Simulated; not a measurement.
Consider the following.

CdSiP2:
Space group I-42d (No. 122); a = 5.693 Å, b = 5.693 Å, c = 10.487 Å, α = 90.00°, β = 90.00°, γ = 90.00°

| atom | site | symmetry | x | y | z |
|---|---|---|---|---|---|
| Cd | 4a | -4.. | 0.0000 | 0.0000 | 0.0000 |
| Si | 4b | -4.. | 0.0000 | 0.0000 | 0.5000 |
| P | 8d | .2. | 0.2500 | 0.2034 | 0.3750 |
(The calculation used a cell of 8 atoms; values per cell refer to that cell.)

This is the HSE06-relaxed structure.

### Question
All from plane-wave PAW HSE06, unless another level is named. Estimate the band gap.

### Answer
2.02 eV (direct).

### Question
Give the valence-band maximum.

### Answer
at Γ.

The cell was relaxed with HSE06 under the symmetry of its start. The hybrid was solved on a coarse mesh, the path and, where they were found, the r²SCAN edge points; its band edges are the extreme levels among these. Spin–orbit coupling is left out wherever it is not named.

Potentials: the later of the program's two PAW sets.
